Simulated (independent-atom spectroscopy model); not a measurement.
**X-ray reflectivity of GaAs / SrTiO₃**

Model calculation of the specular X-ray reflectivity by Parratt recursion with Névot-Croce roughness and Henke factors; no beam divergence or background; θ is the grazing angle of incidence, not 2θ. Photon energy 10000 eV; layers from the top.

| layer | density (g/cm³) | thickness (nm) | roughness of its top (nm) |
| --- | --- | --- | --- |
| GaAs | 5.3 | 3.89 | 0.43 |
| SrTiO₃ | 5.12 | substrate | 0.54 |

| θ (°) | log₁₀ R |
| --- | --- |
| 0.1 | -0.01 |
| 0.15 | -0.02 |
| 0.2 | -0.03 |
| 0.25 | -0.15 |
| 0.3 | -1.11 |
| 0.35 | -1.59 |
| 0.4 | -1.94 |
| 0.45 | -2.23 |
| 0.5 | -2.47 |
| 0.55 | -2.67 |
| 0.6 | -2.84 |
| 0.65 | -2.99 |
| 0.7 | -3.12 |
| 0.75 | -3.24 |
| 0.8 | -3.36 |
| 0.85 | -3.47 |
| 0.9 | -3.59 |
| 0.95 | -3.70 |
| 1 | -3.82 |
| 1.05 | -3.94 |
| 1.1 | -4.06 |
| 1.15 | -4.19 |
| 1.2 | -4.31 |
| 1.25 | -4.43 |
| 1.3 | -4.55 |
| 1.35 | -4.66 |
| 1.4 | -4.76 |
| 1.45 | -4.86 |
| 1.5 | -4.95 |
| 1.55 | -5.03 |
| 1.6 | -5.11 |
| 1.65 | -5.19 |
| 1.7 | -5.27 |
| 1.75 | -5.35 |
| 1.8 | -5.44 |
| 1.85 | -5.53 |
| 1.9 | -5.63 |
| 1.95 | -5.73 |
| 2 | -5.83 |
| 2.05 | -5.94 |
| 2.1 | -6.04 |
| 2.15 | -6.15 |
| 2.2 | -6.25 |
| 2.25 | -6.35 |
| 2.3 | -6.45 |
| 2.35 | -6.54 |
| 2.4 | -6.63 |
| 2.45 | -6.72 |
| 2.5 | -6.81 |
| 2.55 | -6.90 |
| 2.6 | -6.99 |
| 2.65 | -7.09 |
| 2.7 | -7.18 |
| 2.75 | -7.28 |
| 2.8 | -7.39 |
| 2.85 | -7.49 |
| 2.9 | -7.60 |
| 2.95 | -7.70 |
| 3 | -7.81 |
| 3.05 | -7.92 |

The reflectivity stays below one half from 0.3° on. Away from its ends the grid shows no minima deeper than 0.02 in log₁₀ R, and log₁₀ R is -7.9 at 3.05°.
